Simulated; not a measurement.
BC₅ in space group P3m1 (No. 156; Pearson symbol hP6) at seven volumes, LDA (plane waves, PAW), shape and atoms relaxed at each. One row is withheld.

```
V (Å³/atom)  P (GPa)
-----------  -------
5.279          45.37
5.453              ?
5.627          13.04
5.801          -0.01
5.975         -11.36
6.149         -21.22
6.323         -29.79
```

Problem. Fit the shown pressures and predict the withheld one.

Solution. Third-order Birch–Murnaghan: P = (3/2)B₀(x^(7/2) − x^(5/2))[1 + (3/4)(B′ − 4)(x − 1)] with x = (V₀/V)^(2/3). Least squares on the six rows gives V₀ = 5.801 Å³/atom, B₀ = 405.1 GPa, B′ = 3.67. At V = 5.453, x = 1.0421 and P = 28.07 GPa. The run itself gave 28.07 GPa.

The first step of the workflow began from a Materials Project structure, measured or hypothetical; the Crystallography Open Database copy checked does not list it. Whether it is the stable phase at ambient conditions was not checked. Symmetry was held in the LDA relaxation; whether a distortion lowers the energy is not shown. Its formation energy is positive at this level, so the cell may be metastable or incomplete.

Potentials: the later of the program's two PAW sets.
